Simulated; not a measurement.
**Relaxing MgAl$_{8}$Cu$_{3}$**

The calculation used DFT PBEsol, scalar-relativistic, plane waves, PAW. Run with 420 eV cutoff, 8×6×6 k-mesh, Gaussian smearing of 0.10 eV, no spin polarisation.

What was changed: 1 of 4 Cu sites taken by Mg, cell and atoms relaxed.

Command:

```bash
dft run input.yaml --threads 2 --pin off --max-ram 5120MiB --backend cpu --events-out ev --progress --plain --runs-dir out
```

Input:

```yaml
crystal:
  lattice:
    - [0.0, 0.0, 4.9872583076]
    - [6.141234717, 0.0, 0.0]
    - [0.0, 6.141234717, 0.0]
  atoms:
    - { symbol: Al, position: [0.5, 0.1556689094, 0.3443310906] }
    - { symbol: Al, position: [1.0, 0.6556689094, 0.8443310906] }
    - { symbol: Al, position: [0.0, 0.1556689094, 0.6556689094] }
    - { symbol: Al, position: [0.5, 0.6556689094, 0.1556689094] }
    - { symbol: Al, position: [0.5, 0.3443310906, 0.8443310906] }
    - { symbol: Al, position: [0.0, 0.8443310906, 0.3443310906] }
    - { symbol: Al, position: [0.0, 0.3443310906, 0.1556689094] }
    - { symbol: Al, position: [0.5, 0.8443310906, 0.6556689094] }
    - { symbol: Cu, position: [0.75, 0.5, 0.5] }
    - { symbol: Mg, position: [0.25, 0.0, 0.0] }
    - { symbol: Cu, position: [0.25, 0.5, 0.5] }
    - { symbol: Cu, position: [0.75, 0.0, 0.0] }
basis:
  ecutwfc: 420
kpoints:
  mp_grid: { grid: [8, 6, 6] }
hamiltonian:
  xc: pbesol
scf:
  occupations: { method: gaussian, width: 0.1 }
output:
  forces: true
  stress: true
  eigenvalues: true
relax:
  adjacent_minimum: "off"
  f_tol: 0.015
  max_steps: 60
  cell: { stress_tol: 0.15 }
```

F is the free energy. Steps run on the plane waves of an earlier cell, but the last one, and at times one on the way, on a freshly chosen basis, so a repeated geometry can differ a little in energy.

Steps:

```
step F − F(1) (eV) largest force component (eV/Å) V (Å³/atom) P (GPa)
   1         0.0000                           0.569       15.674    -1.16
   2        -0.4766                           0.179       15.509    -0.01
   3        -0.5009                           0.031       15.498     0.37
   4        -0.5024                           0.007       15.566    -0.09
   5        -0.5020                           0.007       15.566    -0.09
```

Relaxed structure:

```cif
data_structure
_symmetry_space_group_name_H-M 'P 1'
_symmetry_Int_Tables_number 1
_cell_length_a 4.9602
_cell_length_b 6.1367
_cell_length_c 6.1367
_cell_angle_alpha 90.000
_cell_angle_beta 90.000
_cell_angle_gamma 90.000
_cell_volume 186.79
loop_
_atom_site_label
_atom_site_type_symbol
_atom_site_fract_x
_atom_site_fract_y
_atom_site_fract_z
_atom_site_occupancy
Al1 Al 0.51655 0.16725 0.35699 1
Al2 Al 0.98345 0.64301 0.83275 1
Al3 Al 0.98345 0.16725 0.64301 1
Al4 Al 0.51655 0.64301 0.16725 1
Al5 Al 0.51655 0.35699 0.83275 1
Al6 Al 0.98345 0.83275 0.35699 1
Al7 Al 0.98345 0.35699 0.16725 1
Al8 Al 0.51655 0.83275 0.64301 1
Cu1 Cu 0.75000 0.50000 0.50000 1
Mg1 Mg 0.25000 0.00000 0.00000 1
Cu2 Cu 0.25000 0.50000 0.50000 1
Cu3 Cu 0.75000 0.00000 0.00000 1
```

It takes space group P422 (No. 89, tetragonal). The conventional cell has a = 6.137 Å, b = 6.137 Å, c = 4.960 Å, α = 90.00°, β = 90.00°, γ = 90.00°. Al (site symmetry 1) has 3 Cu at 2.51 to 2.68 Å and 3 Al at 2.70 to 2.91 Å and 1 Mg at 2.76 Å as nearest neighbours. Around Cu (site symmetry 422) lie 2 Cu at 2.48 Å and 8 Al at 2.51 Å. Around Mg (site symmetry 422) lie 2 Cu at 2.48 Å and 8 Al at 2.76 Å. Cu (site symmetry 422) has 2 Cu at 2.48 Å and 8 Al at 2.59 Å as nearest neighbours. Around Cu (site symmetry 422) lie 2 Mg at 2.48 Å and 8 Al at 2.68 Å.

The run converged. It took 2.3 min on 2 threads of Arm Neoverse V2 (shared host), peak memory 0.71 GiB.